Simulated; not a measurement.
A starting guess for V:

```xyz
1
Lattice="-1.5100 1.5100 1.5100 1.5100 -1.5100 1.5100 1.5100 1.5100 -1.5100" Properties=species:S:1:pos:R:3 pbc="T T T"
V      0.0000     0.0000     0.0000
```
Starting moments (μB, in the order of the atoms V): 2.0.

### Question
What pressure does PBEsol in a plane-wave PAW code find here?

### Answer
-11.0 GPa.

### Question
Cell and atoms are relaxed under the start's symmetry. What changes?

### Answer
The volume shrinks by 6.1 % and the energy changes by -30 meV/atom; space group Im-3m. Structure at the end of this first relaxation, on a 15×15×15 k-mesh:
```xyz
1
Lattice="-1.4789 1.4789 1.4789 1.4789 -1.4789 1.4789 1.4789 1.4789 -1.4789" Properties=species:S:1:pos:R:3 pbc="T T T"
V      0.0000     0.0000     0.0000
```

The PBEsol relaxation kept the symmetry of its start. The workflow began spin-polarised and lost its moments.

Potentials: the later of the program's two PAW sets.
